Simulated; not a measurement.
The slice is one period of a {100} plane through atoms; its size isn't given.

All values below come from r2SCAN (plane waves to 500 eV, PAW, scalar-relativistic). Inside the PAW spheres the values are not all-electron values, and peaks at nuclei hang on which shells count as valence.

```
|@@@@%%##**++==------::::::::::------==++**##%%@@|
|%%%%##**++====------::::::::::------====++**##%%|
|####**++++====----::::::::::::::----====++++**##|
|****++++====----::::::::..::::::::----====++++**|
|++++======------::::..........::::------======++|
|========------::::..............::::------======|
|==----------::::..................::::----------|
|--------::::::......          ......::::::------|
|------::::::......              ......::::::----|
|::::::::::......                  ......::::::::|
|::::::::::......                  ......::::::::|
|::::::::........                  ........::::::|
|::::::::::......                  ......::::::::|
|::::::::::......                  ......::::::::|
|------::::::......              ......::::::----|
|--------::::::......          ......::::::------|
|==----------::::..................::::----------|
|========------::::..............::::------======|
|++++======------::::..........::::------======++|
|****++++====----::::::::..::::::::----====++++**|
|####**++++====----::::::::::::::----====++++**##|
|%%%%##**++====------::::::::::------====++**##%%|
|@@@@%%##**++==------::::::::::------==++**##%%@@|
|@@@@%%##**++====----::::::::::----====++**##%%@@|
```
Scale: ten equal steps from -1.79 (start of ' ') to 1.53 (end of '@'), in the order ' .:-=+*#%@'. Values: log₁₀ of the valence density in e/Å³. The map has 24 points along u (two characters each, u = 0 at the left) and 24 along v (v = 0 in the bottom row). The scale is logarithmic, as a density can span decades between atoms and voids.

```
|xxx+#%@@@%*---*%@@@%#+xx|
|xxx*%%@@@#+-:-+#@@@%%*xx|
|=+*#%@@@%#=-:-=#%@@@%#*+|
|##%%%@@%#*=:.:=*#%@@%%%#|
|%%%@@@%%*=:...-=*%%@@@%%|
|@@@@@%%*+-:. .:-+*%%@@@@|
|@@@@%%*+-:.   .:-+*%%@@@|
|@@@%#*+-:.     .:-+*#%@@|
|%%##*=-:.       .:-=*##%|
|**+==::.         .::==+*|
|=---:..           ..:---|
|--::..             ..::-|
|=---:..           ..:---|
|**+==::.         .::==+*|
|%%##*=-:.       .:-=*##%|
|@@@%#*+-:.     .:-+*#%@@|
|@@@@%%*+-:.   .:-+*%%@@@|
|@@@@@%%*+-:. .:-+*%%@@@@|
|%%%@@@%%*=:...-=*%%@@@%%|
|##%%%@@%#*=:.:=*#%@@%%%#|
|=+*#%@@@%#=-:-=#%@@@%#*+|
|xxx*%%@@@#+-:-+#@@@%%*xx|
|xxx+#%@@@%*---*%@@@%#+xx|
|xxx=#%@@@%*=-=*%@@@%#=xx|
```
Scale: ten equal steps from 0.01 (start of ' ') to 0.74 (end of '@'), in the order ' .:-=+*#%@'. Values: electron localisation function (ELF). The map has 24 points along u (one character each, u = 0 at the left) and 24 along v (v = 0 in the bottom row). Points within 0.5 Å of a nucleus are blanked (x), as the pseudised field means little there.

**Question.** Which relaxed crystal do these maps come from?
A) AlAs (zinc blende)
B) InSb (zinc blende)
C) BeS (zinc blende)

**Answer.** A, AlAs (zinc blende). Atoms on the slice: As at (0.00, 0.00)

All were relaxed with their symmetry unable to fall. At this level the bands of InSb touch or barely overlap; measurements give the solid a gap. Spin-orbit coupling is left out.
